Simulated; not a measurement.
Data:

Li$_{2}$ZrO$_{3}$:
```yaml
crystal:
  lattice:
    - [2.68496, 4.51715, 0.00000]
    - [-2.68496, 4.51715, 0.00000]
    - [-2.02295, 0.00000, 5.00258]
  atoms:
    - { symbol: Li, position: [0.25864, 0.25864, 0.25000] }
    - { symbol: Li, position: [0.74136, 0.74136, 0.75000] }
    - { symbol: Li, position: [0.57500, 0.57500, 0.25000] }
    - { symbol: Li, position: [0.42500, 0.42500, 0.75000] }
    - { symbol: Zr, position: [0.90865, 0.90865, 0.25000] }
    - { symbol: Zr, position: [0.09135, 0.09135, 0.75000] }
    - { symbol: O, position: [0.50000, 0.00000, 0.00000] }
    - { symbol: O, position: [0.00000, 0.50000, 0.50000] }
    - { symbol: O, position: [0.84473, 0.30662, 0.98734] }
    - { symbol: O, position: [0.15527, 0.69338, 0.01266] }
    - { symbol: O, position: [0.30662, 0.84473, 0.51266] }
    - { symbol: O, position: [0.69338, 0.15527, 0.48734] }
```

This is the r²SCAN-relaxed structure. x, y and z are the axes in which the lattice vectors are written.

Problem. All from the unnamed program at the r²SCAN level (PAW), unless another level is named. Predict the HSE06 gap on the r²SCAN cell.

Solution. 5.52 eV.

Problem. And the valence-band maximum?

Solution. at Γ.

Problem. And the weight of the conduction-edge state by species (Voronoi cells)?

Solution. Zr 63 %, O 29 %, Li 8 %.

Problem. Give the conduction-band minimum.

Solution. at Y (k = 0.500, 0.500, 0.000).

Space group C2/c. The workflow started from a Materials Project entry (that database holds measured and hypothetical structures alike); the Crystallography Open Database files this formula in space group No. 15, but the cells were not matched. Its standing as an ambient phase is unchecked. The cell was relaxed with r²SCAN under the symmetry of its start; its stability against distortions is not shown here. The run is not spin-polarised. Spin–orbit coupling is left out wherever it is not named.

Potentials: the later of the program's two PAW sets.
